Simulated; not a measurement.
Infrared lines of transverse zone-centre modes from the unnamed program at the LDA level (PAW):

ω (cm⁻¹): 268 (vs), 394 (m)

**Question.** Which compound is it?
(A) BaZrO3, cubic perovskite
(B) TiO2, Pbca (Ti on 8c, O on 8c, O on 8c)
(C) BaO, rock salt
(D) PbO, P4/nmm (Pb on 2c, O on 2a)

**Answer.** D, PbO, P4/nmm (Pb on 2c, O on 2a)

Symmetry was held in the LDA relaxation; phonons on a q-mesh show no instability. A crystal of weakly bound layers computed without a dispersion correction: the cell and the soft elastic constants depend strongly on that. Spin–orbit coupling is left out wherever it is not named.

Potentials: the later of the program's two PAW sets.
